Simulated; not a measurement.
ZrSiO$_{4}$ (zircon type, space group I4_1/amd)

```xyz
12
Lattice="-3.3388 3.3388 3.0120 3.3388 -3.3388 3.0120 3.3388 3.3388 -3.0120" Properties=species:S:1:pos:R:3 pbc="T T T"
O      3.3388     2.1115    -1.0864
O      3.3388     1.2272     2.5924
O      3.3388    -1.2272     2.5924
O      0.0000     1.2272     1.9256
O      1.2272     0.0000     4.0984
O      4.5660     0.0000     0.4196
O      2.1115     0.0000     0.4196
O      2.1115     3.3388     1.0864
Si     0.0000     0.0000     3.0120
Si     3.3388     0.0000     1.5060
Zr     0.0000     3.3388     1.5060
Zr     0.0000     0.0000     0.0000
```

E(V) scan at fixed shape, V₀ the volume above. The atoms relax within the cell's symmetry.

Computed with PBE (plane waves to 420 eV, PAW, scalar-relativistic). k mesh 6×6×6 (Γ-centred), Fermi-Dirac smearing 0.05 eV. Energies are smeared free energies. Compression counts positive. With the shape held, the modulus is that of even scaling; a crystal free to change shape is softer. The PAW data are the program's earlier set. ZrSiO4 is run without spin polarisation. ZrSiO4 was relaxed with its symmetry unable to fall. The zero of ΔE is the relaxed starting cell.

| V (Å³/atom) | ΔE (meV/atom) |
|---|---|
| 9.401 | 254.6 |
| 9.700 | 167.2 |
| 9.998 | 101.4 |
| 10.297 | 54.1 |
| 10.595 | 22.8 |
| 10.893 | 5.4 |
| 11.192 | 0.0 |
| 11.490 | 4.9 |
| 11.789 | 18.7 |
| 12.087 | withheld |
| 12.386 | 68.3 |
| 12.684 | 102.0 |
| 12.983 | 140.6 |

**Question.** Fit a third-order Birch-Murnaghan form (E₀, V₀, B₀, B₀′ free) to the given rows and predict ΔE at V = 12.087.

**Answer.** Least squares on the 12 given rows: ΔE = E₀ + (9V₀B₀/16)·y²·[2 + (B₀′ − 4)y], y = (V₀/V)^(2/3) − 1, with V₀ = 11.194 Å³/atom, B₀ = 206.7 GPa (160.2 GPa = 1 eV/Å³; the term in eV is multiplied by 1000), B₀′ = 4.48, E₀ = 0.07 meV/atom; root-mean-square residual 0.12 meV/atom. At 12.087 the fit gives 40.0 meV/atom; the calculation gives 40.2 meV/atom, so the interpolation is off by -0.2 (-0.5 %). For the pressure the fit gives -13.4 GPa against the computed -13.4 GPa.

(A scan under strain: stresses follow from slopes of the energy per volume, elastic moduli from its curvatures.)
